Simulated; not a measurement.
An input:

Input:
```yaml
crystal:
  lattice:
    - [0.0, 2.4980044797, 2.4980044797]
    - [2.4980044797, 0.0, 2.4980044797]
    - [2.4980044797, 2.4980044797, 0.0]
  atoms:
    - { symbol: Hf, position: [0.0, 0.0, 0.0] }
    - { symbol: C, position: [0.25, 0.25, 0.25] }
kpoints:
  mp_grid: { grid: [7, 7, 7] }
hamiltonian:
  xc: hse06
  pseudopotentials: { paw: { folder: ./paw }, kind: paw }
scf:
  n_extra_bands: 6
  occupations: { method: fixed }
output:
  eigenvalues: true
  eigenstates:
    e_range: [-9.0, 8.3]
    kpoints:
      - [0.25, -0.5, -0.25]  # VBM
      - [0.25, -0.5, -0.25]  # CBM
      - [0.0, 0.0, 0.0]  # GAMMA
      - [0.5, 0.0, 0.5]  # X
      - [0.5, 0.5, 0.5]  # L
      - [0.5, 0.25, 0.75]  # W
      - [0.375, 0.375, 0.75]  # K
      - [0.625, 0.25, 0.625]  # U
```

Question: How many symmetry operations and irreducible k-points will the run report?

Answer: 24 operations, 20 of 343 k-points.

Question: With a cutoff of 420 eV, how many plane waves at Γ?

Answer: 609.

It took roughly 90 core-seconds on shared server cores.

The points marked VBM and CBM come from a semilocal run.

Space group F-43m (zinc blende). The start of the workflow was typed in or built on a structure type; neither database checked (COD, Materials Project) lists it. It is not the phase usual at ambient conditions (space group No. 225). The PBEsol relaxation kept the symmetry of its start; its stability against distortions is not shown here. The run is not spin-polarised. Scalar-relativistic: spin–orbit coupling is off unless named, which matters more the heavier the elements.

Potentials: the earlier of the program's two PAW sets. The files were generated under PBE; for other functionals the program regenerates the frozen cores, and for LDA and PBEsol the local potential too.

The program is a plane-wave DFT code.
